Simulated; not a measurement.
# Relaxing an invented Ca₂SiSe₄ structure

The calculation used DFT PBE, scalar-relativistic, plane waves, PAW. Cutoff 420 eV, Gaussian smearing, Γ-centred meshes. Cell and atoms relax first on a coarse mesh and then on a finer one. In between, the cell is made exact in the group found at 0.06 Å. In metals the finer mesh still leaves noise of several meV/atom or more. The steps can't lower the symmetry of their start. No spin polarisation.

The guess for Ca₂SiSe₄ was made by a generator: random cell by space group and Wyckoff sites (P4/mmm, No. 123). The dimensions are guesses.

```
CELL_PARAMETERS angstrom
5.61506 0.00000 0.00000
0.00000 5.61506 0.00000
0.00000 0.00000 7.88656
ATOMIC_POSITIONS crystal
Ca 0.00000 0.50000 0.50000
Ca 0.50000 0.00000 0.50000
Si 0.50000 0.50000 0.50000
Se 0.31290 0.31290 0.00000
Se 0.68710 0.68710 0.00000
Se 0.68710 0.31290 0.00000
Se 0.31290 0.68710 0.00000
```

The zero of energy is the elements' standard structures at the same level; no fitted shifts are applied.

Problem. Describe the relaxed structure.

Solution. The symmetry stays P4/mmm (No. 123). The volume per atom shrinks by 30.6 %, from 35.5 to 24.7 Å³. The shortest distance goes from 2.10 Å (Se–Se) to 2.99 Å (Si–Se). The ratio c/a of the conventional cell changes by a factor of 0.39. The energy falls by about 1.5 eV/atom (the start's value is from the coarse mesh). Conventional cell: a = 6.784 Å, c = 3.750 Å. Ca is surrounded by 8 Se at 3.05 Å, 2 Si at 3.39 Å and 2 Ca at 3.75 Å; Si has 8 Se at 2.99 Å, 4 Ca at 3.39 Å and 2 Si at 3.75 Å; around Se lie 2 Si at 2.99 Å, 4 Ca at 3.05 Å, 2 Se at 3.29 Å, 2 Se at 3.50 Å and 2 Se at 3.75 Å.

```cif
data_structure
_symmetry_space_group_name_H-M 'P 1'
_symmetry_Int_Tables_number 1
_cell_length_a 6.7842
_cell_length_b 6.7842
_cell_length_c 3.7500
_cell_angle_alpha 90.000
_cell_angle_beta 90.000
_cell_angle_gamma 90.000
_cell_volume 172.59
loop_
_atom_site_label
_atom_site_type_symbol
_atom_site_fract_x
_atom_site_fract_y
_atom_site_fract_z
_atom_site_occupancy
Ca1 Ca 0.00000 0.50000 0.50000 1
Ca2 Ca 0.50000 0.00000 0.50000 1
Si1 Si 0.50000 0.50000 0.50000 1
Se1 Se 0.25782 0.25782 0.00000 1
Se2 Se 0.74218 0.74218 0.00000 1
Se3 Se 0.74218 0.25782 0.00000 1
Se4 Se 0.25782 0.74218 0.00000 1
```

Problem. Give its energy and gap.

Solution. The energy over the elements is −0.77 eV/atom. The gap on the 6×6×10 mesh of the 7-atom cell is 0 eV (a metal).

The last run used Gaussian smearing of 0.10 eV. The cell is a metal run without spin; a magnetic state may lie lower. The reference form of Se is held partly by dispersion forces, which this level lacks. Symmetry constrained the relaxation, so the result can be a saddle point. In all, the 4 runs took 3.7 min on 1 thread of Intel(R) Xeon(R) 6975P-C (Granite Rapids), on a shared host. Another cell of Ca2SiSe4 relaxed alike, in C2/m, lies 0.34 eV/atom lower, so this cell isn't the stable form at this level.
